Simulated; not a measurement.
# Property card for HfO2

HfO$_{2}$:
```cif
data_Hf2O4
_chemical_formula_sum 'Hf2 O4'
_space_group_name_H-M_alt 'P 1'
_space_group_IT_number 1
_cell_length_a 3.60476
_cell_length_b 3.60476
_cell_length_c 5.26481
_cell_angle_alpha 90.000
_cell_angle_beta 90.000
_cell_angle_gamma 90.000
loop_
_space_group_symop_operation_xyz
  'x, y, z'
loop_
_atom_site_label
_atom_site_type_symbol
_atom_site_fract_x
_atom_site_fract_y
_atom_site_fract_z
_atom_site_occupancy
Hf1 Hf 0.50000 0.50000 0.50000 1
Hf2 Hf 0.00000 0.00000 0.00000 1
O1 O 0.00000 0.50000 0.69325 1
O2 O 0.00000 0.50000 0.19325 1
O3 O 0.50000 0.00000 0.80675 1
O4 O 0.50000 0.00000 0.30675 1
```

Space group P4_2/nmc (No. 137); conventional cell a = b = 3.6048 Å, c = 5.2648 Å, α = β = γ = 90.00°.

Method: PBE (plane waves, PAW). The cell and atoms are relaxed at this level. Other levels are named where they apply.

### Cell and energy

- Volume per atom: 11.40 Å³
- Density: 10.22 g/cm³
- Formation energy from the elements (no fitted shifts): -3386 meV/atom

### Electronic structure

- Band gap: 4.67 eV (indirect)
- Valence-band maximum: at Z
- Conduction-band minimum: at Γ
- Smallest direct gap on the standard path: 4.73 eV
- Electron effective mass: 0.88, 0.88, 1.0 mₑ (principal values)
- Electron effective mass with spin–orbit coupling: 0.91, 0.91, 1.0 mₑ (principal values)
- Gap with spin–orbit coupling: 4.67 eV

### Mechanics

Bulk modulus (Birch–Murnaghan fit): 165 GPa
Pressure derivative B′: 6.3

This is a known high-temperature phase of the composition, computed here at zero pressure and temperature. The cell was relaxed with PBE under the symmetry of its start; its stability against distortions is not shown here. No spin polarisation was allowed. The references are the lowest solids computed at this level, not always the standard phases (solids in place of the gases). Spin–orbit coupling is left out wherever it is not named.

Potentials: the earlier of the program's two PAW sets.
